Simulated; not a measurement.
**Layers for a solidly mounted resonator**

Candidates compared on computed values. An acoustic mirror alternates quarter-wave layers of high and low impedance; the larger the ratio, the fewer layers.

The yardstick is bcc W. Each row is paired with the reference. Frequency 5 GHz, 4 pairs, polycrystalline averages.

**Data**

Computed with a plane-wave PAW program. density: PBE, relaxed cell; longitudinal speed: PBE, elastic tensor, Hill average.

Working rules: Z = ρ v_l; layer = v_l/4f; ratio = larger Z over smaller Z; isolation ≈ 20 × 4 × log₁₀(ratio), up to a constant set by the substrate.

```csv
crystal,density (g/cm³),v_l (km/s),impedance (MRayl),quarter wave (nm),impedance ratio,isolation (dB)
Si (diamond type),2.28,8.69,19.81,435,4.909,55
MoSi2 (I4/mmm),6.20,8.45,52.39,423,1.856,21
TiSi2 (Fddd),4.06,8.50,34.51,425,2.818,36
InP (zinc blende),4.58,4.71,21.57,236,4.509,52
FeS2 (Pnnm),4.90,8.07,39.54,404,2.460,31
InN (wurtzite),6.66,5.38,35.83,269,2.714,35
"bcc W, reference",18.92,5.14,97.25,257,1.000,0
NiSi2 (Fm-3m),4.73,6.66,31.50,333,3.087,39
```

Runs started from generated or typed cells of the structure named: Si; InP; InN; bcc W. Over 15 meV/atom above the lowest phase of their formula at hand: TiSi2 (24 meV/atom, r²SCAN). Run without spin polarisation: FeS2, NiSi2. Spin–orbit coupling is left out unless named.

**Worked example**

For TiSi2, step by step:

- Z = 4.06 × 8.50 = 34.51 MRayl
- quarter wave: 8.50 km/s/(4 × 5 GHz) = 425 nm
- impedance ratio: larger of 34.51/97.25 and its inverse = 2.818
- isolation: 20 × 4 × log₁₀(2.818) = 36 dB

**Result**

In order of impedance ratio, highest first: Si (4.909 ± 0.31) ≈ InP (4.509 ± 0.29), NiSi2 (3.087 ± 0.20) ≈ TiSi2 (2.818 ± 0.18) ≈ InN (2.714 ± 0.17), FeS2 (2.460 ± 0.16), MoSi2 (1.856 ± 0.12). The ± follows from allowances picked for this note (density 4 %, longitudinal speed 5 %), carried to first order and added in quadrature, each row's own inputs moving alone; ≈ joins neighbours closer than their two ± added in quadrature. At the edge of that rule, so that a last digit could turn the call: InP and Si; TiSi2 and NiSi2.

**Caveats**

Sputtered films are textured or amorphous and softer than these crystals; shear waves need a mirror of their own. Where several phases of a formula are at hand, those over 0.1 eV/atom above the lowest were not drawn (by r²SCAN where it compared them, else by the largest value; a layered or molecular lowest phase counts only with a dispersion term); other phases could lie lower still. Rows are a sample by related chemistry or structure, familiar materials first, kept where one row at least reaches a ratio of 2.5. Limits of the draw: impedance over 8 MRayl; for moduli and speeds, an anisotropy index under 2.5, no layered crystals; no unfamiliar magnets, and cubic perovskites only if shown or known to be stable. As a rule kept out of such tables: 4f compounds, open-shell compounds run without a Hubbard term, cells found unstable in the tests at hand, cells close to a higher symmetry, and runs set to a pressure or over 12 % in volume from the crystal's fullest run.
